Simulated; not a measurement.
SrHfO3:
Space group I4/mcm (No. 140); a = b = 5.7143 Å, c = 8.2712 Å, α = β = γ = 90.00°

```tsv
atom	site	symmetry	x	y	z
Sr	4b	-42m	0.0000	0.5000	0.2500
Hf	4c	4/m..	0.0000	0.0000	0.0000
O	8h	m.2m	0.3074	0.1926	0.0000
O	4a	422	0.0000	0.0000	0.2500
```
(The calculation used a cell of 10 atoms; values per cell refer to that cell.)

Relaxed with DFT-PBEsol with PAW potentials. Indices refer to the conventional cell of I4/mcm, a = b = 5.7143 Å, c = 8.2712 Å, α = β = γ = 90.00°.

**Question.** Simulate the powder diffraction pattern (Cu Kα1, λ = 1.54056 Å; lines above 1 %) up to 2θ = 90°.

**Answer.** Simulated powder pattern, Cu Kα1, λ = 1.54056 Å (kinematic, ideal powder, no thermal factors, no anomalous dispersion; the 30 strongest lines at most, above 1 %, up to 2θ = 90°):

```json
[
 {"2θ (°)": "21.47", "d (Å)": "4.136", "I/Imax (%)": "12", "hkl": "(002)"},
 {"2θ (°)": "21.98", "d (Å)": "4.041", "I/Imax (%)": "20", "hkl": "(110)"},
 {"2θ (°)": "30.91", "d (Å)": "2.890", "I/Imax (%)": "100", "hkl": "(112)"},
 {"2θ (°)": "31.28", "d (Å)": "2.857", "I/Imax (%)": "54", "hkl": "(200)"},
 {"2θ (°)": "38.26", "d (Å)": "2.351", "I/Imax (%)": "2.4", "hkl": "(202)"},
 {"2θ (°)": "43.74", "d (Å)": "2.068", "I/Imax (%)": "16", "hkl": "(004)"},
 {"2θ (°)": "44.82", "d (Å)": "2.020", "I/Imax (%)": "27", "hkl": "(220)"},
 {"2θ (°)": "49.47", "d (Å)": "1.841", "I/Imax (%)": "5.0", "hkl": "(114)"},
 {"2θ (°)": "50.22", "d (Å)": "1.815", "I/Imax (%)": "4.0", "hkl": "(222)"},
 {"2θ (°)": "50.46", "d (Å)": "1.807", "I/Imax (%)": "5.9", "hkl": "(310)"},
 {"2θ (°)": "54.75", "d (Å)": "1.675", "I/Imax (%)": "23", "hkl": "(204)"},
 {"2θ (°)": "55.44", "d (Å)": "1.656", "I/Imax (%)": "45", "hkl": "(312)"},
 {"2θ (°)": "64.42", "d (Å)": "1.445", "I/Imax (%)": "18", "hkl": "(224)"},
 {"2θ (°)": "65.26", "d (Å)": "1.429", "I/Imax (%)": "8.0", "hkl": "(400)"},
 {"2θ (°)": "68.96", "d (Å)": "1.361", "I/Imax (%)": "4.5", "hkl": "(314)"},
 {"2θ (°)": "69.56", "d (Å)": "1.350", "I/Imax (%)": "1.2", "hkl": "(402)"},
 {"2θ (°)": "72.37", "d (Å)": "1.305", "I/Imax (%)": "9.5", "hkl": "(116)"},
 {"2θ (°)": "73.95", "d (Å)": "1.281", "I/Imax (%)": "7.9", "hkl": "(332)"},
 {"2θ (°)": "74.15", "d (Å)": "1.278", "I/Imax (%)": "11", "hkl": "(420)"},
 {"2θ (°)": "78.24", "d (Å)": "1.221", "I/Imax (%)": "1.6", "hkl": "(422)"},
 {"2θ (°)": "81.89", "d (Å)": "1.175", "I/Imax (%)": "8.5", "hkl": "(404)"},
 {"2θ (°)": "89.30", "d (Å)": "1.096", "I/Imax (%)": "13", "hkl": "(316)"}
]
```

The first step of the workflow began from a Materials Project structure, measured or hypothetical; the Crystallography Open Database copy checked does not list it. COD files the formula under space group No. 62, 63, 221. Whether it is the stable phase at ambient conditions was not checked. Symmetry was held in the PBEsol relaxation; whether a distortion lowers the energy is not shown. The run is not spin-polarised. Spin–orbit coupling is left out wherever it is not named.

Potentials: the later of the program's two PAW sets.
